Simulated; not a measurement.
A starting guess for C:

```
CELL_PARAMETERS angstrom
      3.56700     0.00000     0.00000
     -1.78350     3.08911     0.00000
      0.00000     0.00000     3.37800
ATOMIC_POSITIONS crystal
  C  0.23400 0.46800 0.25000
  C  0.53200 0.76600 0.58333
  C  0.23400 0.76600 0.91667
  C  0.76600 0.53200 0.75000
  C  0.46800 0.23400 0.08333
  C  0.76600 0.23400 0.41667
```

Question: What pressure and largest force component does DFT-r²SCAN with PAW potentials find here?

Answer: -2.0 GPa and 0.39 eV/Å.

Question: Cell and atoms are relaxed under the start's symmetry. What changes?

Answer: The volume shrinks by 0.7 % and the energy changes by -2 meV/atom; space group P6_122. Structure at the end of this first relaxation, on a coarse k-mesh:
```
CELL_PARAMETERS angstrom
      3.56123     0.00000     0.00000
     -1.78062     3.08412     0.00000
      0.00000     0.00000     3.36390
ATOMIC_POSITIONS crystal
  C  0.23246 0.46491 0.25000
  C  0.53509 0.76754 0.58333
  C  0.23246 0.76754 0.91667
  C  0.76754 0.53509 0.75000
  C  0.46491 0.23246 0.08333
  C  0.76754 0.23246 0.41667
```

The start of the workflow was typed in or built on a structure type; neither database checked (COD, Materials Project) lists it. It is not the phase usual at ambient conditions (space group No. 194, 227). The cell was relaxed with r²SCAN under the symmetry of its start; whether a distortion lowers the energy is not shown.

Potentials: the earlier of the program's two PAW sets. The files were generated under PBE; for other functionals the program regenerates the frozen cores, and for LDA and PBEsol the local potential too.
